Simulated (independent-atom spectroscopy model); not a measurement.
Calculated thin-foil intensities (RBEB ionisation, xraylib yields and rates) for an ideal detector. Only a fixed set of main lines is modelled (Kα, Kβ; from Sc Lℓ, Lη, Lα, Lβ1-4,6,15, Lγ1-3; from Gd Mα and Mβ, which are rough), and Siegbahn partners within 80 eV are merged at their weighted mean. Lines under 0.5 % are left out. Conditions: 200 keV beam, spectrum up to 20 keV.

Question: Every element of the compound shows at least one peak. Which elements are present, and in what ratio?

```
energy (keV)  relative intensity
       0.348                 1.7
       0.353                0.83
       0.396                 1.9
       0.400                0.95
       0.468                0.51
       0.811                 1.1
       0.929                17.3
       0.949                 4.5
       1.022                0.88
       2.622               100.0
       2.816                 8.1
       3.313                34.5
       3.590                 4.0
       4.089                17.8
       4.460                 2.3
       8.041                16.6
       8.905                 2.2
```

In this model the signal per atom, relative to the largest, is 1.00 for the peak at 4.089, 0.974 for the peak at 0.929, 0.937 for the peak at 2.622, 0.971 for the peak at 3.313.

Answer: K₂ScCuCl₆. Assignments: 0.348 Sc Lℓ, 0.353 Sc Lη, 0.396 Sc Lα1,2, 0.400 Sc Lβ1, 0.468 Sc Lβ3,4, 0.811 Cu Lℓ, 0.929 Cu Lα1,2, 0.949 Cu Lβ1, 1.022 Cu Lβ3,4, 2.622 Cl Kα1,2, 2.816 Cl Kβ1,3, 3.313 K Kα1,2, 3.590 K Kβ1,3, 4.089 Sc Kα1,2, 4.460 Sc Kβ1,3, 8.041 Cu Kα1,2, 8.905 Cu Kβ1,3. Intensity over signal per atom gives Sc 17.8/1.00 ≈ 18, Cu 17.3/0.974 ≈ 18, Cl 100.0/0.937 ≈ 110, K 34.5/0.971 ≈ 36, in the ratio 1 : 1 : 6 : 2.
